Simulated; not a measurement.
Input file:

```yaml
crystal:
  lattice:
    - [4.5229537937, 0.0, 0.0]
    - [0.0, 4.4582810387, 0.0]
    - [0.0, 0.0, 4.5229537937]
  atoms:
    - { symbol: Zr, position: [0.5, 0.4671991653, 0.0] }
    - { symbol: Zr, position: [0.5, 0.0, 0.5] }
    - { symbol: Zr, position: [0.0, 0.5328008347, 0.5] }
    - { symbol: Cu, position: [0.0, 0.0, 0.0] }
basis:
  ecutwfc: 420
kpoints:
  mp_grid: { grid: [8, 8, 8] }
hamiltonian:
  xc: pbe
scf:
  occupations: { method: gaussian, width: 0.1 }
output:
  forces: true
  stress: true
  eigenvalues: true
```

It can be run as
```bash
dft run input.yaml --threads 1 --pin off --backend cpu --events-out ev --progress --plain --runs-dir out  # memory cap (--max-ram) not shown
```

Computed with an electronic-structure code, DFT PBE, scalar-relativistic, plane waves, PAW.

Part of what the program printed, abridged (final results; tables in files aren't shown):

```
SCF 1 converged in 7 iterations: F = -19176.128188 eV  dr2 = 8.60e-8
SCF converged after 7 iterations
Free energy (F): -19176.128188 eV
Harris-Foulkes:  -19176.128188 eV  (|F-HF|=3.59e-8)
Internal energy: -19176.096535 eV  (E = F + TS)
E sigma→0 (E₀):  -19176.112361 eV
Entropy (-TS):   -0.031653 eV (-7.913 meV/atom)
Fermi energy:    12.377623 eV
--- Per-component energies (eV) ---
  E_band       = -780.091054
  E_kinetic    = 1288.438354
  E_local      = -7331.701379  (includes V_loc(G=0)·N_el)
  E_nonlocal   = 629.521257
  E_hartree    = 3003.179497
  E_xc         = -569.849777
  E_vxc        = -682.036727  (∫ρ·V_xc dr)
  E_paw        = -10523.589802  (= ΣΔE_a)
  E_vpaw       = -690.650005  (= ΣTr[D̂ρ^β])
  E_aug_tail   = 0.000358  (compensation charges beyond the density's cutoff)
  E_ewald      = -5672.095042
  E_smearing   = -0.031653  (= −TS)
--- Forces (eV/Å), atoms counted from 1 ---
  atom   1  Zr     0.00000000     0.53623932     0.00000000
  atom   2  Zr     0.00000000     0.00000000     0.00000000
  atom   3  Zr     0.00000000    -0.53623932     0.00000000
  atom   4  Cu     0.00000000     0.00000000     0.00000000
--- Stress (GPa, compression-positive) ---
       -9.825127       0.000000       0.000000
        0.000000      -9.299581       0.000000
        0.000000       0.000000      -9.825127
  P = ⅓ Tr σ = -9.6499 GPa (-96.499 kbar)
--- Band table (eV; the first three rows and the last of 75) ---
  k-point 0: bands = ["-99.8642", "-57.2246", "-57.2246", "-57.2187", "-36.4399", "-36.3059", "-36.2628", "-14.7243", "-14.7243", "-14.7129", "-14.3448", "-14.3134", "-14.3134", "-14.0483", "-14.0483", "-14.0316", "6.6285", "9.2032", "9.3866", "9.4139", "9.6688", "9.6950", "9.6950", "11.5610", "11.5610", "11.6059", "11.8182", "11.9886", "14.6158", "14.6158", "14.7727", "15.0800", "15.0800"]
  k-point 1: bands = ["-99.8642", "-57.2246", "-57.2246", "-57.2187", "-36.4348", "-36.3095", "-36.2643", "-14.7141", "-14.7113", "-14.6899", "-14.3610", "-14.3205", "-14.3030", "-14.0776", "-14.0553", "-14.0390", "6.7790", "9.3016", "9.4330", "9.4638", "9.7013", "9.7259", "9.7390", "11.5055", "11.5966", "11.6897", "11.7013", "12.0557", "14.1331", "14.1409", "14.3651", "14.9212", "15.5781"]
  k-point 2: bands = ["-99.8642", "-57.2246", "-57.2246", "-57.2187", "-36.4207", "-36.3205", "-36.2673", "-14.6819", "-14.6764", "-14.6290", "-14.3920", "-14.3418", "-14.2890", "-14.1527", "-14.0716", "-14.0627", "7.2126", "9.4107", "9.5927", "9.6683", "9.7726", "9.8192", "9.8530", "11.2246", "11.4658", "11.7033", "11.7754", "12.3495", "13.5630", "13.6147", "13.9296", "14.5884", "15.2849"]
  k-point 74: bands = ["-99.8642", "-57.2246", "-57.2246", "-57.2187", "-36.3495", "-36.3495", "-36.3069", "-14.9290", "-14.6929", "-14.6929", "-14.6593", "-14.1310", "-14.0864", "-14.0774", "-14.0774", "-14.0040", "8.6454", "9.4083", "9.4083", "9.4177", "10.0805", "10.1136", "11.0372", "11.0372", "11.1581", "12.8980", "12.9135", "12.9135", "12.9702", "13.3984", "13.3984", "13.8232", "14.8607"]
```

The run converged.

Timing: the PBE single point behind this (4 atoms in its input) took 9.4 s of wall time on one thread (processor not recorded). The program was a development build.
